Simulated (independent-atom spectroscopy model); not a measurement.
**X-ray reflectivity of LiF / Au / W / Si**

Simulated: specular X-ray reflectivity by Parratt recursion with Névot-Croce roughness and Henke factors; no beam divergence or background; θ is the grazing angle of incidence, not 2θ. Photon energy 8047.8 eV; layers from the top.

```
layer  density (g/cm³)  thickness (nm)  roughness of its top (nm)
  LiF             2.36            3.18                        0.8
   Au            17.09            2.08                       0.12
    W            18.34            5.69                        0.5
   Si             2.33       substrate                       0.67
```

(θ (°), log₁₀ R): (0.100, -0.01), (0.150, -0.02), (0.200, -0.02), (0.250, -0.03), (0.300, -0.05), (0.350, -0.07), (0.400, -0.11), (0.450, -0.16), (0.500, -0.25), (0.550, -0.40), (0.600, -0.63), (0.650, -0.99), (0.700, -1.51), (0.750, -2.39), (0.800, -3.07), (0.850, -2.27), (0.900, -2.01), (0.950, -1.94), (1.000, -1.97), (1.050, -2.10), (1.100, -2.31), (1.150, -2.63), (1.200, -3.06), (1.250, -3.41), (1.300, -3.24), (1.350, -2.99), (1.400, -2.85), (1.450, -2.81), (1.500, -2.85), (1.550, -2.94), (1.600, -3.09), (1.650, -3.29), (1.700, -3.50), (1.750, -3.67), (1.800, -3.72), (1.850, -3.67), (1.900, -3.61), (1.950, -3.57), (2.000, -3.57), (2.050, -3.60), (2.100, -3.67), (2.150, -3.77), (2.200, -3.87), (2.250, -3.97), (2.300, -4.04), (2.350, -4.08), (2.400, -4.10), (2.450, -4.10), (2.500, -4.11), (2.550, -4.13)

The reflectivity stays below one half from 0.55° on. Away from its ends the grid shows 3 minima deeper than 0.02 in log₁₀ R, and log₁₀ R is -4.1 at 2.55°.
